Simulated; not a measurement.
With plane-wave PAW PBE, VBiO4 in the tetragonal phase (I4_1/a; Bi on 4a, V on 4b, O on 16f) relaxes to a = 5.166 Å, c = 11.779 Å. V has 4 nearest neighbours from 1.74 Å (tetrahedral). Its formation energy from the elements is -187 kJ/mol of atoms, with no fitted shifts.

The Kohn–Sham gap is 2.20 eV (indirect). HSE06 on the same cell gives 3.33 eV. Gap from PBE with spin–orbit coupling: 2.05 eV. The electron mass is 0.60, 1.2, 5.4 mₑ (principal values). The hole mass is 0.63, 1.6, 4.6 mₑ (principal values). The magnetic state found is non-magnetic (starting moments vanished).

The bulk modulus is 120 GPa. The relaxed-ion elastic constants in GPa are C11 = 185, C12 = 117, C13 = 89.5, C33 = 160, C44 = 38.9, C66 = 64.8, C16 = 16.6. The elastic constants imply a Debye temperature near 351 K. Perturbation theory gives ε∞ = 7.33 (xx = yy), 6.20 (zz). Letting the ions move raises it to ε0 = 70.2 (xx = yy), 108 (zz). Born charges are Bi +5.79, V +4.96, O -2.69 e. Without the LO–TO term the highest mode at Γ lies at 98.2 meV. Bader charges are Bi +2.04, V +2.18, O -1.06 e.

The measured cell (COD 9012062, doi:10.1016/0025-5408(72)90227-9; 566 K, pressure taken as ambient) has 12.94 Å³ per atom; the computed volume differs by 1.2 %, which includes thermal expansion and zero-point motion.

Symmetry was held in the PBE relaxation. The workflow began spin-polarised and lost its moments. No Hubbard U is applied. The references are the lowest solids computed at this level, not always the standard phases (solids in place of the gases). Scalar-relativistic: spin–orbit coupling is off unless named, which matters more the heavier the elements.

Potentials: the later of the program's two PAW sets.
